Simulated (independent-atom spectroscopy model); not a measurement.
X-ray reflectivity of GaP / Ti / InSb / InP

Simulated: specular X-ray reflectivity by Parratt recursion with Névot-Croce roughness and Henke factors; no beam divergence or background; θ is the grazing angle of incidence, not 2θ. Photon energy 8047.8 eV; layers from the top.

```csv
layer,density (g/cm³),thickness (nm),roughness of its top (nm)
GaP,3.74,13.4,0.18
Ti,4.5,2.54,0.38
InSb,5.54,7.56,0.78
InP,4.81,substrate,0.86
```

(θ (°), log₁₀ R): (0.090, -0.01), (0.130, -0.01), (0.170, -0.02), (0.210, -0.03), (0.250, -0.06), (0.290, -0.25), (0.330, -4.83), (0.370, -1.26), (0.410, -1.30), (0.450, -1.69), (0.490, -2.26), (0.530, -2.54), (0.570, -2.59), (0.610, -2.66), (0.650, -2.64), (0.690, -2.62), (0.730, -2.72), (0.770, -2.96), (0.810, -3.25), (0.850, -3.35), (0.890, -3.34), (0.930, -3.40), (0.970, -3.48), (1.010, -3.46), (1.050, -3.44), (1.090, -3.51), (1.130, -3.70), (1.170, -3.96), (1.210, -4.07), (1.250, -4.01), (1.290, -3.95), (1.330, -3.93), (1.370, -3.93), (1.410, -4.00), (1.450, -4.15), (1.490, -4.39), (1.530, -4.56), (1.570, -4.48), (1.610, -4.34), (1.650, -4.29)

The reflectivity stays below one half from 0.33° on. Away from its ends the grid shows 5 minima deeper than 0.02 in log₁₀ R, and log₁₀ R is -4.3 at 1.65°.
